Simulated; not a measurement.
Input and command of a plane-wave DFT calculation:

```yaml
crystal:
  lattice:
    - [0.0, 4.143020456, 4.143020456]
    - [4.143020456, 0.0, 4.143020456]
    - [4.143020456, 4.143020456, 0.0]
  atoms:
    - { symbol: Ba, position: [0.2431311434, 0.2568688566, 0.2431311434] }
    - { symbol: Ba, position: [0.7431311434, 0.7568688566, 0.7431311434] }
    - { symbol: Sc, position: [0.5029304861, 0.4970695139, 0.5029304861] }
    - { symbol: Nb, position: [0.005726952, -0.005726952, 0.005726952] }
    - { symbol: O, position: [0.7707339403, 0.2292660597, 0.2564201617] }
    - { symbol: O, position: [0.2564201617, 0.7435798383, 0.7707339403] }
    - { symbol: O, position: [0.2539022083, 0.7460977917, 0.2539022083] }
    - { symbol: O, position: [0.7682159869, 0.2317840131, 0.7682159869] }
    - { symbol: O, position: [0.2564201617, 0.2292660597, 0.7707339403] }
    - { symbol: O, position: [0.7707339403, 0.7435798383, 0.2564201617] }
basis:
  ecutwfc: 420
kpoints:
  mp_grid: { grid: [6, 6, 6] }
hamiltonian:
  xc: pbe
scf:
  occupations: { method: gaussian, width: 0.05 }
output:
  forces: true
  stress: true
  eigenvalues: true
```

```bash
dft run input.yaml --threads 2 --pin off --max-ram 5120MiB --backend cpu --events-out ev --progress --plain --runs-dir out
```

Processor: Arm Neoverse V1, 2 threads, on a host shared with other jobs.

How long does it run, and how much memory does it take?

About 13 s on 2 threads of Arm Neoverse V1 (shared host), peak memory 0.5 GiB. It solves 50 bands at 30 k points (the mesh reduced by the symmetry that the task leaves, which can be less than the crystal's) with about 2733 plane waves, in 6 SCF iterations.
